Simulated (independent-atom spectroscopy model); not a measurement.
## Microprobe k-ratios of Te₃MoWSe

Material: Te₃MoWSe, density 5.871 g/cm³ (from a DFT-relaxed cell). k-ratios are calculated against notional pure-element standards by Monte Carlo with 8000 tracks; absorption is included, secondary fluorescence is not, and H to Be give no line.

Beam 20 keV at normal incidence, take-off angle 40°.

```tsv
line	mass share (%)	k-ratio	k / mass fraction	escaping fraction	mean depth (nm)
Te Lα	51.6	0.456	0.88	0.77	460
Mo Lα	12.9	0.0934	0.72	0.51	490
W Lα	24.8	0.231	0.93	0.94	350
Se Lα	10.6	0.0598	0.56	0.34	510
```

Run: 0.78 s of CPU time on 1 thread of Intel(R) Xeon(R) Processor @ 2.60GHz (shared host), peak memory 0.87 GiB. The time includes the standards where they had not yet been cached.
